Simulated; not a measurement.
Field gradients of Ca3Al3N5 from run to run

Cell of run 1: a computed structure from the Materials Project (it need not be an observed phase).

Space group P-1 (No. 2); a = 5.6276, b = 6.9222, c = 8.2929 Å, α = 108.31°, β = 104.48°, γ = 95.82°.

| site | Wyckoff | site symmetry | x | y | z |
| --- | --- | --- | --- | --- | --- |
| Ca1 | 2i | 1 | 0.8107 | 0.4235 | 0.6064 |
| Ca3 | 2i | 1 | 0.6673 | 0.8623 | 0.8833 |
| Ca5 | 2i | 1 | 0.6630 | 0.6420 | 0.2011 |
| Al7 | 2i | 1 | 0.9064 | 0.3146 | 0.9696 |
| Al9 | 2i | 1 | 0.7058 | 0.9539 | 0.5714 |
| Al11 | 2i | 1 | 0.1254 | 0.8776 | 0.7103 |
| N13 | 2i | 1 | 0.9640 | 0.1039 | 0.7854 |
| N15 | 2i | 1 | 0.8370 | 0.7107 | 0.5176 |
| N17 | 2i | 1 | 0.7634 | 0.5221 | 0.8983 |
| N19 | 2i | 1 | 0.3868 | 0.9377 | 0.6142 |
| N21 | 2i | 1 | 0.2515 | 0.7758 | 0.8895 |

One atom of each set is listed.

All runs are DFT with the program (plane waves and PAW, scalar-relativistic unless spin–orbit coupling is named, Γ-centred meshes, Fermi–Dirac smearing where given) in this cell.

Run 1: PBE, atoms as given; 420 eV, 5×5×4 k-points, smearing 0.02 eV.
Run 2: r2SCAN, atoms as given; 500 eV, 5×5×4 k-points, smearing 0.02 eV.
Run 3: PBE, gradients read without the response of the cores, atoms as given; 420 eV, 5×5×4 k-points, smearing 0.02 eV.

```tsv
run	Ca1 V_zz (η)	Ca5 V_zz (η)	Al7 V_zz (η)	Al9 V_zz (η)	Al11 V_zz (η)
1	5.84 (0.08)	5.45 (0.49)	1.93 (0.58)	-1.76 (0.98)	-1.59 (0.68)
2	6.00 (0.09)	5.61 (0.48)	1.90 (0.60)	-1.75 (0.98)	-1.60 (0.69)
3	?	?	?	?	?
```

V_zz in 10²¹ V/m²; 5 of the 11 sets of like atoms are followed.

(1) Estimate the row of run 3.

Answers

(1) Ca1: 5.81 (0.08); Ca5: 5.42 (0.49); Al7: 1.85 (0.54); Al9: -1.84 (0.86); Al11: -1.51 (0.64). It lies nearest to run 1, from whose tensors on these sites it differs by 0.15 at most (largest principal value of the difference, on Al7). Taken one at a time, the functional (r2SCAN with its higher cutoff) moves the tensors on these sites by up to 0.17 (largest principal value of the change, on Ca5), the response of the cores by 0.15 (Al7).

With these PAW files V_zz is typically within 2 to 3 % of all-electron values, but misses above 10 % occur on Al. In runs 1, 3 the atoms aren't at the calculated equilibrium (largest force 0.34, 0.34 eV/Å).

Cost: 3 timed runs behind this (inputs of 22 atoms) took 67 s to 2.1 min of wall time each, on one thread of Intel Xeon Platinum 8488C (Sapphire Rapids). Launch command: `dft run input.yaml --threads 1 --pin off --max-ram 2560MiB --backend cpu --events-out ev --progress --plain --runs-dir out`. The hosts were shared, and the program was a development build.
